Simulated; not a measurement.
An input:

Input:
```yaml
crystal:
  lattice:
    - [0.0, 1.9949507649, 1.9949507649]
    - [1.9949507649, 0.0, 1.9949507649]
    - [1.9949507649, 1.9949507649, 0.0]
  atoms:
    - { symbol: Li, position: [0.0, 0.0, 0.0] }
    - { symbol: F, position: [0.5, 0.5, 0.5] }
kpoints:
  mp_grid: { grid: [12, 12, 12] }
  band_path:
    path:
      - [[0.0, 0.0, 0.0], [0.5, 0.0, 0.5], [0.625, 0.25, 0.625]]  # Γ-X-U
      - [[0.375, 0.375, 0.75], [0.0, 0.0, 0.0], [0.5, 0.5, 0.5], [0.5, 0.25, 0.75], [0.5, 0.0, 0.5]]  # K-Γ-L-W-X
      - [VBM, CBM]
    npoints: 18
hamiltonian:
  xc: r2scan
  pseudopotentials: { kind: paw }
scf:
  n_extra_bands: 8
  convergence: { dr2_threshold: 0.0000000001 }
  occupations: { method: fixed }
checkpoint: { write: static.run }
output:
  forces: true
  stress: true
  eigenvalues: true
  cutoff_correction: 700 eV
  dos:
    e_range: [-15.0, 12.0]
    de: 0.05
    nscf_kmesh: { grid: [18, 18, 18] }
    projected: { site_lists: { cell: [F, Li] } }
```

How many symmetry operations and irreducible k-points will the run report?

48 operations, 72 of 1728 k-points.

With a cutoff of 500 eV, how many plane waves at Γ?

411.

It took very roughly 14 core-seconds on shared server cores.

Space group Fm-3m (rock salt). Symmetry was held in the r²SCAN relaxation.

Potentials: the later of the program's two PAW sets.

The program is a plane-wave DFT code.
